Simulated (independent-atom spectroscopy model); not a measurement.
## X-ray reflectivity of Hf / SiO₂

Model calculation of the specular X-ray reflectivity by Parratt recursion with Névot-Croce roughness and Henke factors; no beam divergence or background; θ is the grazing angle of incidence, not 2θ. Photon energy 8047.8 eV; layers from the top.

```
layer  density (g/cm³)  thickness (nm)  roughness of its top (nm)
   Hf            11.65            8.13                       0.87
 SiO₂              2.2       substrate                       0.29
```

(θ (°), log₁₀ R): (0.100, -0.02), (0.150, -0.03), (0.200, -0.04), (0.250, -0.08), (0.300, -0.12), (0.350, -0.19), (0.400, -0.29), (0.450, -0.45), (0.500, -0.70), (0.550, -1.05), (0.600, -1.56), (0.650, -2.40), (0.700, -3.66), (0.750, -2.53), (0.800, -2.24), (0.850, -2.17), (0.900, -2.23), (0.950, -2.37), (1.000, -2.60), (1.050, -2.94), (1.100, -3.43), (1.150, -4.02), (1.200, -3.91), (1.250, -3.57), (1.300, -3.41), (1.350, -3.35), (1.400, -3.39), (1.450, -3.48), (1.500, -3.64), (1.550, -3.83), (1.600, -4.05), (1.650, -4.22), (1.700, -4.28), (1.750, -4.26), (1.800, -4.22), (1.850, -4.21), (1.900, -4.24), (1.950, -4.30), (2.000, -4.38), (2.050, -4.48)

The reflectivity stays below one half from 0.45° on. Away from its ends the grid shows 3 minima deeper than 0.02 in log₁₀ R, and log₁₀ R is -4.5 at 2.05°.
